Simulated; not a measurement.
Data:

Ta2O5:
```cif
data_O10Ta4
_chemical_formula_sum 'Ta4 O10'
_space_group_name_H-M_alt 'I4/mmm'
_space_group_IT_number 139
_space_group_name_Hall '-I 4 2'
_cell_length_a 5.24688
_cell_length_b 5.24688
_cell_length_c 9.55281
_cell_angle_alpha 90.000
_cell_angle_beta 90.000
_cell_angle_gamma 90.000
loop_
_atom_site_label
_atom_site_type_symbol
_atom_site_symmetry_multiplicity
_atom_site_Wyckoff_symbol
_atom_site_fract_x
_atom_site_fract_y
_atom_site_fract_z
_atom_site_occupancy
Ta1 Ta 4 e 0.00000 0.00000 0.19724 1
O1 O 2 a 0.00000 0.00000 0.00000 1
O2 O 8 f 0.25000 0.25000 0.25000 1
```
(The calculation used a cell of 7 atoms; values per cell refer to that cell.)

This is the r²SCAN-relaxed structure.

Problem. All from DFT-r²SCAN with PAW potentials, unless another level is named. Predict the electronic dielectric constant ε∞ (DFPT).

Solution. 4.14 (xx = yy), 3.06 (zz).

Problem. What about the Born charges (a third of the trace)?

Solution. Ta +7.21, O -2.99 to -2.46 e.

Problem. Next, the Bader charges?

Solution. Ta +3.03, O -1.21 to -1.20 e.

The workflow started from a Materials Project entry (that database holds measured and hypothetical structures alike); the Crystallography Open Database copy checked does not list it. COD files the formula under space group No. 49, so this cell is another polymorph or a model. Whether it is the stable phase at ambient conditions was not checked. The r²SCAN relaxation kept the symmetry of its start. At this level the phase is dynamically unstable (imaginary phonons). The run is not spin-polarised. Scalar-relativistic: spin–orbit coupling is off unless named, which matters more the heavier the elements.

Potentials: the later of the program's two PAW sets.
